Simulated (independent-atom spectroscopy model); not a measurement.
## X-ray reflectivity of CeO₂ / Co / Si

Model calculation of the specular X-ray reflectivity by Parratt recursion with Névot-Croce roughness and Henke factors; no beam divergence or background; θ is the grazing angle of incidence, not 2θ. Photon energy 6930.3 eV; layers from the top.

```
layer  density (g/cm³)  thickness (nm)  roughness of its top (nm)
 CeO₂             7.14            2.81                        0.9
   Co              8.4            24.1                       0.45
   Si             2.33       substrate                       0.95
```

(θ (°), log₁₀ R): (0.090, -0.03), (0.130, -0.04), (0.170, -0.05), (0.210, -0.07), (0.250, -0.08), (0.290, -0.10), (0.330, -0.12), (0.370, -0.15), (0.410, -0.20), (0.450, -0.33), (0.490, -2.00), (0.530, -0.98), (0.570, -1.77), (0.610, -2.10), (0.650, -1.67), (0.690, -2.16), (0.730, -3.65), (0.770, -2.34), (0.810, -2.36), (0.850, -3.14), (0.890, -3.46), (0.930, -2.75), (0.970, -2.83), (1.010, -3.60), (1.050, -3.95), (1.090, -3.14), (1.130, -3.11), (1.170, -3.57), (1.210, -4.52), (1.250, -3.62), (1.290, -3.40), (1.330, -3.60), (1.370, -4.21), (1.410, -4.26), (1.450, -3.84), (1.490, -3.81), (1.530, -4.10), (1.570, -4.62), (1.610, -4.46), (1.650, -4.22)

The reflectivity stays below one half from 0.45° on. Away from its ends the grid shows 8 minima deeper than 0.02 in log₁₀ R, and log₁₀ R is -4.2 at 1.65°.
